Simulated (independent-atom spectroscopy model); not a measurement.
Model calculation of the angle-resolved photoelectron peak ratio of a uniform film on a substrate, with effective attenuation lengths from TPP-2M inelastic mean free paths (nominal band gaps) corrected for elastic scattering by the single-scattering albedo, Dirac-Hartree-Slater cross sections, magic-angle geometry in the dipole approximation. Angles are from the surface normal. Film TaN (13.65 g/cm³) on Al₂O₃ (3.95 g/cm³), photon energy 1253.6 eV, peaks Ta 4d5/2 (film) and O 1s (substrate).

Attenuation lengths: 1.20 nm for the film peak in the film, 0.922 nm for the substrate peak in the film and 1.62 nm in the substrate.

Question: The model is R = R∞·[1 − exp(−d/(L_f cos θ))]/exp(−d/(L_s cos θ)), with L_f and L_s the lengths of the film and substrate peaks in the film, and R∞ = 1.210 the ratio of the two bulk signals. How thick is the film?

```
emission angle (°)  film/substrate ratio
                 0                  57.1
                10                  60.7
                20                  74.0
                30                   106
                40                   194
                45                   298
```

Answer: d = 3.6 nm. At normal emission 1 − exp(−d/L_f) = 0.951 and exp(−d/L_s) = 0.0202, which gives R ≈ 57.1.
